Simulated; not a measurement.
Data:

AlN (zinc blende, F-43m), a = b = c = 4.3655 Å, α = β = γ = 90.00°; the cell used has 2 atoms.

This is the HSE06-relaxed structure.

### Question
All from HSE06 (plane waves, PAW), unless another level is named. Predict the smallest direct gap on the standard path.

### Answer
5.58 eV.

### Question
What about the band gap?

### Answer
4.56 eV (indirect).

### Question
What about the conduction-band minimum?

### Answer
at X (3 equivalent valleys).

### Question
What about the valence-band maximum?

### Answer
at Γ.

Symmetry was held in the HSE06 relaxation. The hybrid was solved on a coarse mesh, the path and, where they were found, the r²SCAN edge points; its band edges are the extreme levels among these.

Potentials: the later of the program's two PAW sets.
